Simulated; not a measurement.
# La2Ti3ZnO10: ¹³⁹La NMR of the central transition

Cell: a computed structure from the Materials Project (it need not be an observed phase), atoms as given.

Space group I-4m2 (No. 119); a = 3.8416, c = 27.5192 Å.

```
site  Wyckoff  site symmetry       x       y       z
  La       4e           2mm.  0.0000  0.0000  0.5796
 Ti3       4e           2mm.  0.0000  0.0000  0.8444
 Ti5       2a           -4m2  0.0000  0.0000  0.0000
  Zn       2d           -4m2  0.5000  0.0000  0.2500
  O7       4f           2mm.  0.5000  0.0000  0.4999
  O9       4f           2mm.  0.5000  0.0000  0.3594
 O10       4f           2mm.  0.0000  0.5000  0.3612
 O13       4e           2mm.  0.0000  0.0000  0.7789
 O15       4e           2mm.  0.0000  0.0000  0.9289
```

One atom of each set is listed; the run and its k-mesh use a cell of 16 atoms with edges of 14.03, 14.03, 14.03 Å.

Computed with an electronic-structure code: DFT, r2SCAN, plane waves and PAW (field gradients read without the response of the frozen cores, which leaves them typically 4 to 6 % off), scalar-relativistic, 500 eV cutoff, Γ-centred 8×8×8 k-points, Fermi–Dirac smearing 0.02 eV.

¹³⁹La has I = 7/2 and Q = 206.0 mb (Pyykkö 2018); at 28.2 T its Larmor frequency is ν₀ = 170.9 MHz (from the bare nuclear moment; shielding lowers the observed one by a per cent or two). Only the quadrupole interaction is simulated: positions count from each site's isotropic chemical shift, and J coupling is left out, as are shift anisotropy and dipolar coupling, which fast spinning averages.

Simulated pattern of one La site (fast magic-angle spinning, Gaussian broadening 0.3 kHz):

(offset (kHz), height): (-7.489, 0), (-7.235, 1), (-6.981, 7), (-6.727, 9), (-6.473, 13), (-6.219, 19), (-5.965, 21), (-5.711, 22), (-5.457, 24), (-5.203, 25), (-4.949, 27), (-4.694, 29), (-4.440, 32), (-4.186, 37), (-3.932, 66), (-3.678, 100), (-3.424, 87), (-3.170, 84), (-2.916, 90), (-2.662, 74), (-2.408, 59), (-2.154, 52), (-1.900, 47), (-1.645, 43), (-1.391, 40), (-1.137, 37), (-0.883, 35), (-0.629, 33), (-0.375, 31), (-0.121, 21), (0.133, 3), (0.387, 0)

Task: Which |C_Q| and η does the pattern imply?

Result: The pattern spans 7.06 kHz before broadening and its centre of gravity is at -3.10 kHz, which fixes P_Q; the places of the horns and steps fix η. That gives P_Q = 14.4 MHz, |C_Q| = 13.2 MHz and η = 0.78. The sign of C_Q can't be read from the pattern.

At this cell the principal stresses reach 5 GPa in size with r2SCAN, which can matter for small gradients. Without spin–orbit coupling (the program notes it for La) the gradients can shift by some per cent, and by up to a factor of two, as the program warns.

The run behind this (16 atoms in its input) took 4.4 min of wall time on one thread of Intel Xeon Platinum 8375C (Ice Lake), with a peak memory of 1.5 GiB. Launch command: `dft run input.yaml --threads 1 --pin off --max-ram 3072MiB --backend cpu --events-out ev --progress --plain --runs-dir out`. The host was shared, so the time is rough. The program was a development build.
